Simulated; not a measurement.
ZrIr3:
```xyz
4
Lattice="3.9107 0.0000 0.0000 0.0000 3.9107 0.0000 0.0000 0.0000 3.9107" Properties=species:S:1:pos:R:3 pbc="T T T"
Zr     0.0000     0.0000     0.0000
Ir     1.9554     1.9554     0.0000
Ir     0.0000     1.9554     1.9554
Ir     1.9554     0.0000     1.9554
```

Relaxed with LDA.

Decompose the optical modes at the zone centre into irreducible representations, and say which are infrared and Raman allowed.

Point group m-3m: Γ_opt = 2T1u + T2u. Infrared: T1u. Raman: none.

Assign frequencies (DFPT, LDA in a plane-wave PAW code).

T2u 143, T1u 145, T1u 215 cm⁻¹.

Space group Pm-3m (Cu3Au type). The first step of the workflow began from a Materials Project structure, measured or hypothetical; the Crystallography Open Database files this formula in space group No. 221, but the cells were not matched. Its standing as an ambient phase is unchecked. The LDA relaxation kept the symmetry of its start; of distortions, only those at the zone centre were tested. No spin polarisation was allowed. As this level gives no gap, phonon frequencies hold no LO–TO term and depend on the k-mesh and smearing (Fermi–Dirac, 0.1 eV here). Scalar-relativistic: spin–orbit coupling is off unless named, which matters more the heavier the elements.

Potentials: the later of the program's two PAW sets.
